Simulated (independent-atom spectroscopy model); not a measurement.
## LaGa₂Co₃: ion backscattering

Material: LaGa₂Co₃, density 8.041 g/cm³ (from a DFT-relaxed cell). Simulated ion backscattering from a thin film (Rutherford cross sections with L'Ecuyer screening, mean atomic weights, no energy loss or resonances); ideal resolution, and atoms about as light as the ion give no peak.

Conditions: 2 MeV ⁷Li ions, scattering angle 165°.

| energy (keV) | assignment | relative intensity | kinematic factor | cross section (b/sr) |
| --- | --- | --- | --- | --- |
| 1250 | Co | 66.5 | 0.6248 | 2.13 |
| 1345 | Ga | 58.8 | 0.6723 | 2.82 |
| 1639 | La | 100.0 | 0.8197 | 9.59 |

Problem. How do the shares of the listed intensity compare with the atomic fractions?

Solution. La: 44.4 % of the intensity, 16.7 % of the atoms; Co: 29.5 % of the intensity, 50.0 % of the atoms; Ga: 26.1 % of the intensity, 33.3 % of the atoms. The Rutherford cross section grows roughly as Z².
